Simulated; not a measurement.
Te$_{2}$W, first-principles data

Te₂W:
```
Te2W
1.0
    3.49987     0.00000     0.00000
   -1.74993     3.03098     0.00000
    0.00000     0.00000    13.74063
Te W
4 2
Direct
  0.33333   0.66667   0.38286
  0.66667   0.33333   0.61714
  0.66667   0.33333   0.88286
  0.33333   0.66667   0.11714
  0.33333   0.66667   0.75000
  0.66667   0.33333   0.25000
```

Space group P6_3/mmc (No. 194); conventional cell a = 3.4999 Å, b = 3.4999 Å, c = 13.7406 Å, α = 90.00°, β = 90.00°, γ = 120.00°.

Method: the unnamed program at the PBE+D3(BJ) level (PAW). Structure relaxed to zero pressure with the same functional. Other levels are named where they apply.

**Cell and energy**

```json
{
 "volume_per_atom": "24.29 Å³",
 "density": "10.00 g/cm³",
 "Formation energy from the elements (no fitted shifts)": "-0.068 eV/atom"
}
```

**Electronic structure**

```json
{
 "band_gap": "0.69 eV (indirect)",
 "valence_band_maximum": "at K",
 "conduction_band_minimum": "on the K–Γ line, 42 % of the way from K (6 equivalent valleys)",
 "smallest_direct_gap_on_the_standard_path": "1.07 eV",
 "electron_effective_mass": "0.33, 0.36, 0.50 mₑ (principal values)",
 "Electron effective mass with spin–orbit coupling": "0.32, 0.38, 0.49 mₑ (principal values)",
 "hole_effective_mass": "0.41, 0.41, 0.48 mₑ (principal values)",
 "Hole effective mass with spin–orbit coupling": "0.33, 0.33, 0.53 mₑ (principal values)",
 "HSE06 gap on the PBE+D3(BJ) cell": "1.04 eV",
 "Gap with spin–orbit coupling": "0.55 eV"
}
```

**Phonons**

```json
{
  "Highest zone-centre frequency (without LO–TO term)": "30.3 meV",
  "zone_centre_stability": "no imaginary mode at Γ"
}
```

**Charges**

```json
{
 "bader_charges": "Te -0.32, W +0.64 e"
}
```

The workflow started from a Materials Project entry (that database holds measured and hypothetical structures alike); the Crystallography Open Database copy checked does not list it. COD files the formula under space group No. 31. Whether it is the stable phase at ambient conditions was not checked. The PBE+D3(BJ) relaxation kept the symmetry of its start. The run is not spin-polarised. The references are the lowest solids computed at this level, not always the standard phases. Scalar-relativistic: spin–orbit coupling is off unless named, which matters more the heavier the elements.

Potentials: the later of the program's two PAW sets.
